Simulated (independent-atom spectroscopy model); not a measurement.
**Li₆TeO₆: photoelectron survey**

Material: Li₆TeO₆, density 3.493 g/cm³ (from a cell in the Crystallography Open Database). Simulated survey. Each area is atoms × Dirac-Hartree-Slater cross section × dipole angular factor (unpolarised light) × TPP-2M mean free path, with flat transmission and tabulated elemental binding energies, so there are no chemical shifts. The TPP-2M gap parameter is set to 0, which shortens the paths if the solid is an insulator. At this photon energy non-dipole terms are ignored and TPP-2M is extrapolated. Listed are full shells bound by more than 14 eV, with kinetic energy above 150 eV and area above 1 % of the strongest (a doublet is listed only if both partners pass the cuts on binding and kinetic energy, and then whole if its stronger partner passes 1 %); Auger lines and the 2s levels of N, O and F are left out, and shallow levels are bands in real solids.

Conditions: photon energy 9251.7 eV, 90° between source and analyser.

```
binding energy (eV)  assignment  relative intensity
              103.3       Te 4p                 7.8
              169.4       Te 4s                 4.9
              532.0        O 1s                13.5
              573.0    Te 3d5/2                 5.6
              583.4    Te 3d3/2                 4.1
              820.8    Te 3p3/2                24.8
              870.8    Te 3p1/2                14.2
             1006.0       Te 3s                20.9
             4341.0    Te 2p3/2               100.0
             4612.0    Te 2p1/2                55.5
             4939.0       Te 2s                58.7
```

No peak is listed for Li: its lines are not excited, lie outside the range or fall under the cut.
